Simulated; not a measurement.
TaSiO:
Space group P4/nmm, origin choice 1 (No. 129); a = b = 3.2468 Å, c = 6.9111 Å, α = β = γ = 90.00°

| atom | site | symmetry | x | y | z |
|---|---|---|---|---|---|
| Ta | 2c | 4mm | 0.5000 | 0.0000 | 0.2959 |
| Si | 2a | -4m2 | 0.0000 | 0.0000 | 0.0000 |
| O | 2c | 4mm | 0.0000 | 0.5000 | 0.3970 |

This is the PBEsol-relaxed structure.

Q: All from DFT-PBEsol with PAW potentials, unless another level is named. Give the highest zone-centre frequency.

A: 570 cm⁻¹.

Q: What about the bulk modulus (Birch–Murnaghan fit)?

A: 206 GPa.

The start of the workflow was typed in or built on a structure type; neither database checked (COD, Materials Project) lists it. Whether it is the stable phase at ambient conditions was not checked. Symmetry was held in the PBEsol relaxation; its stability against distortions is not shown here. No spin polarisation was allowed. As this level gives no gap, phonon frequencies hold no LO–TO term and depend on the k-mesh and smearing (Fermi–Dirac, 0.1 eV here). Spin–orbit coupling is left out wherever it is not named.

Potentials: the earlier of the program's two PAW sets. The files were generated under PBE; for other functionals the program regenerates the frozen cores, and for LDA and PBEsol the local potential too.
